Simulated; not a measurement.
BaSe (rock salt, Fm-3m), a = b = c = 6.4806 Å, α = β = γ = 90.00°; the cell used has 2 atoms.

Relaxed with LDA.

**Question.** Decompose the optical modes at the zone centre into irreducible representations, and say which are infrared and Raman allowed.

**Answer.** Point group m-3m: Γ_opt = T1u. Infrared: T1u. Raman: none.

**Question.** Assign frequencies (DFPT, DFT-LDA with PAW potentials; without the LO–TO term).

**Answer.** T1u 111 cm⁻¹.

The LDA relaxation kept the symmetry of its start; phonons on a q-mesh show no instability. Spin–orbit coupling is left out wherever it is not named.

Potentials: the later of the program's two PAW sets.
